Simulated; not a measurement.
Starting cell, ZrN (rock salt):

```
CELL_PARAMETERS angstrom
      0.00000     2.29761     2.29761
      2.29761     0.00000     2.29761
      2.29761     2.29761     0.00000
ATOMIC_POSITIONS crystal
  N  0.00000 0.00000 0.00000
  Zr 0.50000 0.50000 0.50000
```

Two-dimensional scan of atom 1 (N, nearest neighbour Zr at 2.298 Å; its periodic images, 3.2 Å or more away, move with it): u runs along (1.000, 0.000, 0.000), v along (0.000, 0.000, 1.000) (Cartesian). Cell and other atoms are fixed.

Method: PBE (plane waves to 420 eV, PAW, scalar-relativistic). k mesh 14×14×14 (Γ-centred), Fermi-Dirac smearing 0.05 eV. Compression counts positive. With partly filled bands, energies and forces of such displacements shift with the k mesh and the smearing. The PAW data are the program's earlier set. ZrN is run without spin polarisation. ZrN was relaxed with its symmetry unable to fall.

```csv
P (GPa),u = -0.340,u = -0.227,u = -0.113,u = 0.000,u = 0.113,u = 0.227,u = 0.340
v = -0.340,24.0,18.2,14.8,13.8,14.8,18.2,24.0
v = -0.227,18.2,(withheld),(withheld),5.9,(withheld),(withheld),18.2
v = -0.113,14.8,(withheld),2.9,1.5,2.9,(withheld),14.8
v = 0.000,13.8,5.9,1.5,0.0,1.5,5.9,13.8
v = 0.113,14.8,(withheld),2.9,1.5,2.9,(withheld),14.8
v = 0.227,18.2,(withheld),(withheld),5.9,(withheld),(withheld),18.2
v = 0.340,24.0,18.2,14.8,13.8,14.8,18.2,24.0
```

Task: Complete the blanks.

Result: 
- v = -0.227, u = -0.227: 11.2
- v = -0.227, u = -0.113: 7.2
- v = -0.227, u = 0.113: 7.2
- v = -0.227, u = 0.227: 11.2
- v = -0.113, u = -0.227: 7.2
- v = -0.113, u = 0.227: 7.2
- v = 0.113, u = -0.227: 7.2
- v = 0.113, u = 0.227: 7.2
- v = 0.227, u = -0.227: 11.2
- v = 0.227, u = -0.113: 7.2
- v = 0.227, u = 0.113: 7.2
- v = 0.227, u = 0.227: 11.2

(A displaced cell: forces are minus the slopes of the energy, force constants its curvatures, and phonons follow from these.)
